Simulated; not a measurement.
KMnF$_{3}$:
```yaml
crystal:
  lattice:
    - [-2.93591, 2.93591, 4.19862]
    - [2.93591, -2.93591, 4.19862]
    - [2.93591, 2.93591, -4.19862]
  atoms:
    - { symbol: K, position: [0.25000, 0.75000, 0.50000] }
    - { symbol: K, position: [0.75000, 0.25000, 0.50000] }
    - { symbol: Mn, position: [0.50000, 0.50000, 0.00000] }
    - { symbol: Mn, position: [0.00000, 0.00000, 0.00000] }
    - { symbol: F, position: [0.75000, 0.75000, 0.00000] }
    - { symbol: F, position: [0.25000, 0.25000, 0.00000] }
    - { symbol: F, position: [0.28190, 0.78190, 0.06379] }
    - { symbol: F, position: [0.71810, 0.21810, 0.93621] }
    - { symbol: F, position: [0.78190, 0.71810, 0.50000] }
    - { symbol: F, position: [0.21810, 0.28190, 0.50000] }
```

Relaxed with r²SCAN. The run started spin-polarised and ended antiferromagnetic, with the two Mn moments antiparallel. Independent-particle spectrum on a 6×6×6 k-mesh: no excitons, no local fields, no scissors shift; 0.1 eV broadening; ε₁ of the summed bands alone.

Tabulate the dielectric function from DFT-r²SCAN with PAW potentials.



```tsv
E (eV)	ε₁ xx	ε₂ xx	ε₁ zz	ε₂ zz
0.0	2.16	0.00	2.17	0.00
0.3	2.16	0.00	2.17	0.00
0.6	2.16	0.00	2.17	0.00
0.9	2.17	0.00	2.18	0.00
1.2	2.17	0.00	2.18	0.00
1.5	2.19	0.00	2.19	0.00
1.8	2.20	0.00	2.21	0.00
2.1	2.21	0.00	2.22	0.00
2.4	2.23	0.00	2.25	0.00
2.7	2.26	0.00	2.27	0.00
3.0	2.29	0.00	2.30	0.00
3.3	2.33	0.00	2.34	0.00
3.6	2.40	0.01	2.40	0.01
3.9	2.47	0.03	2.47	0.03
4.2	2.62	0.06	2.58	0.05
4.5	2.40	0.22	2.55	0.12
4.8	2.73	0.10	2.82	0.09
5.1	2.91	0.39	3.05	0.44
5.4	4.09	0.51	4.33	0.59
5.7	0.30	1.97	0.04	2.10
6.0	1.58	0.22	1.47	0.20
6.3	1.92	0.20	1.87	0.18
6.6	2.14	0.16	2.09	0.14
6.9	2.21	0.19	2.22	0.17
7.2	2.35	0.22	2.36	0.21
7.5	2.53	0.18	2.54	0.19
7.8	2.73	0.32	2.72	0.31
8.1	2.92	0.40	2.93	0.39
8.4	3.43	0.78	3.45	0.86
8.7	2.99	2.25	2.99	2.25
9.0	2.03	1.47	1.99	1.40
9.3	1.97	1.32	2.00	1.33
9.6	1.81	1.19	1.72	1.17
9.9	2.11	0.97	2.17	0.89
10.2	2.17	0.79	2.22	0.78
10.5	2.59	1.20	2.65	1.14
10.8	1.86	1.32	1.92	1.36
11.1	2.47	1.23	2.52	1.33
11.4	2.51	1.92	2.74	2.08
11.7	1.42	2.22	1.25	2.40
12.0	1.23	1.92	0.89	1.97
```

With all bands, ε∞ without local fields is 2.34 (xx = yy), 2.35 (zz).

Space group I4/mcm. The first step of the workflow began from a Materials Project structure, measured or hypothetical; the Crystallography Open Database copy checked does not list it. COD files the formula under space group No. 221, so this cell is another polymorph or a model. Its standing as an ambient phase is unchecked. The cell was relaxed with r²SCAN under the symmetry of its start, as lowered by the spin order; whether a distortion lowers the energy is not shown. Magnetic state: antiferromagnetic, chosen from 5 collinear starts compared on coarse meshes (ties went to the first, and starts can fall back to one state), not a proven ground state. Other orbital occupations within this spin state were not tried. No Hubbard U is applied.

Potentials: the later of the program's two PAW sets.
